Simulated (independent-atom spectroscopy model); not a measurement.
## Mg₆MnVO₈: X-ray fluorescence

Material: Mg₆MnVO₈, density 3.905 g/cm³ (from a DFT-relaxed cell). Calculated with the Sherman equation for a thick sample under monochromatic light: primary fluorescence only, ideal detector. Only a fixed set of main lines is modelled (Kα, Kβ; from Sc Lℓ, Lη, Lα, Lβ1-4,6,15, Lγ1-3; from Gd Mα and Mβ, which are rough), and Siegbahn partners within 80 eV are merged at their weighted mean. Lines under 1 keV or 0.3 % are left out.

Conditions: 40 keV photons, incidence 30°, take-off 60° from the surface.

```tsv
energy (keV)	assignment	relative intensity	depth (μm)
4.950	V Kα1,2	64.3	20
5.427	V Kβ1,3	11.0	26
5.895	Mn Kα1,2	100.0	18
6.490	Mn Kβ1,3	17.3	23
```

The depth is the 1/e sampling depth of each line in this geometry.

No peak is listed for Mg, O: its lines are not excited, lie outside the range or fall under the cut.
